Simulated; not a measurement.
GeSe:
```xyz
8
Lattice="8.6351 0.0000 0.0000 0.0000 3.7710 0.0000 0.0000 0.0000 6.0063" Properties=species:S:1:pos:R:3 pbc="T T T"
Ge     4.4340     0.9428     4.5636
Ge     0.1164     0.9428     4.4459
Ge     4.2011     2.8283     1.4428
Ge     8.5187     2.8283     1.5604
Se     7.1413     0.9428     0.5149
Se     2.8238     0.9428     2.4882
Se     1.4938     2.8283     5.4914
Se     5.8114     2.8283     3.5181
```

Relaxed with r²SCAN. Independent-particle spectrum: no excitons, no local fields, no scissors shift; 0.1 eV broadening; ε₁ of the summed bands alone.

Tabulate the dielectric function from r²SCAN in a plane-wave PAW code.



| E (eV) | ε₁ xx | ε₂ xx | ε₁ yy | ε₂ yy | ε₁ zz | ε₂ zz |
|---|---|---|---|---|---|---|
| 0.0 | 12.11 | 0.00 | 12.55 | 0.00 | 14.27 | 0.00 |
| 0.3 | 12.20 | 0.00 | 12.64 | 0.00 | 14.44 | 0.00 |
| 0.6 | 12.50 | 0.00 | 12.93 | 0.00 | 15.01 | 0.00 |
| 0.9 | 13.10 | 0.01 | 13.50 | 0.00 | 16.27 | 0.00 |
| 1.2 | 14.05 | 0.27 | 14.51 | 0.16 | 19.25 | 1.69 |
| 1.5 | 15.43 | 1.13 | 16.00 | 0.74 | 19.86 | 5.29 |
| 1.8 | 17.46 | 2.25 | 18.54 | 1.76 | 22.12 | 8.29 |
| 2.1 | 18.49 | 6.67 | 19.16 | 7.54 | 16.87 | 16.95 |
| 2.4 | 15.79 | 9.15 | 16.06 | 8.43 | 11.00 | 12.97 |
| 2.7 | 16.48 | 9.59 | 17.74 | 8.90 | 10.84 | 15.23 |
| 3.0 | 15.58 | 11.90 | 18.45 | 13.02 | 6.18 | 12.23 |
| 3.3 | 14.83 | 15.04 | 15.24 | 17.88 | 9.75 | 10.86 |
| 3.6 | 11.69 | 20.91 | 8.73 | 21.90 | 9.17 | 16.62 |
| 3.9 | 4.16 | 18.29 | 4.91 | 17.57 | 3.77 | 15.58 |
| 4.2 | 4.48 | 18.49 | 5.05 | 17.12 | 3.39 | 15.89 |
| 4.5 | -3.18 | 17.59 | 0.51 | 18.84 | -1.58 | 15.79 |
| 4.8 | -2.51 | 12.72 | -1.30 | 15.63 | -2.98 | 12.20 |
| 5.1 | -3.20 | 12.24 | -3.16 | 15.86 | -3.17 | 10.27 |
| 5.4 | -4.48 | 9.53 | -5.62 | 13.20 | -2.95 | 9.43 |
| 5.7 | -3.15 | 8.21 | -6.21 | 10.22 | -3.39 | 9.12 |
| 6.0 | -3.67 | 7.79 | -5.83 | 8.05 | -4.58 | 7.12 |
| 6.3 | -3.50 | 6.53 | -5.37 | 6.87 | -4.26 | 5.79 |
| 6.6 | -3.56 | 6.06 | -4.82 | 5.60 | -3.63 | 4.61 |
| 6.9 | -3.89 | 5.40 | -4.59 | 5.06 | -3.57 | 3.69 |
| 7.2 | -3.61 | 3.79 | -4.60 | 3.89 | -2.71 | 2.53 |
| 7.5 | -3.15 | 3.42 | -3.62 | 2.98 | -1.40 | 2.25 |
| 7.8 | -2.61 | 2.88 | -2.64 | 2.95 | -0.36 | 2.50 |
| 8.1 | -2.15 | 2.33 | -2.85 | 3.15 | 0.56 | 3.76 |
| 8.4 | -1.28 | 2.32 | -2.68 | 2.43 | -0.86 | 4.58 |
| 8.7 | -1.09 | 2.79 | -2.35 | 2.22 | -2.12 | 4.38 |
| 9.0 | -0.92 | 2.80 | -1.84 | 2.15 | -2.09 | 3.19 |
| 9.3 | -0.94 | 2.87 | -1.86 | 2.08 | -1.81 | 2.55 |
| 9.6 | -1.14 | 2.92 | -1.50 | 1.86 | -1.24 | 2.56 |
| 9.9 | -1.24 | 3.04 | -1.29 | 2.04 | -1.58 | 2.62 |
| 10.2 | -1.40 | 2.81 | -1.37 | 2.19 | -1.20 | 2.46 |
| 10.5 | -1.57 | 2.52 | -1.57 | 1.89 | -1.46 | 2.40 |
| 10.8 | -1.57 | 2.49 | -1.46 | 1.78 | -1.39 | 2.23 |
| 11.1 | -1.81 | 2.31 | -1.54 | 1.76 | -1.55 | 2.18 |
| 11.4 | -1.93 | 1.88 | -1.38 | 1.37 | -1.67 | 1.96 |
| 11.7 | -1.84 | 1.37 | -1.27 | 1.35 | -1.65 | 1.50 |
| 12.0 | -1.52 | 1.15 | -1.23 | 1.25 | -1.49 | 1.30 |

From ε at 1.5 eV (xx: 15.43 + 1.13i), find n, k, the normal reflectivity and the absorption coefficient.

n = 3.93, k = 0.144, R = 35 %, α = 2kE/ħc = 22000 cm⁻¹.

With all bands, ε∞ without local fields is 12.2 (xx), 12.6 (yy), 14.3 (zz).

Space group Pnma. The cell was relaxed with r²SCAN under the symmetry of its start. The volume moved by 50 % from the start of the relaxation. Spin–orbit coupling is left out wherever it is not named.

Potentials: the later of the program's two PAW sets.
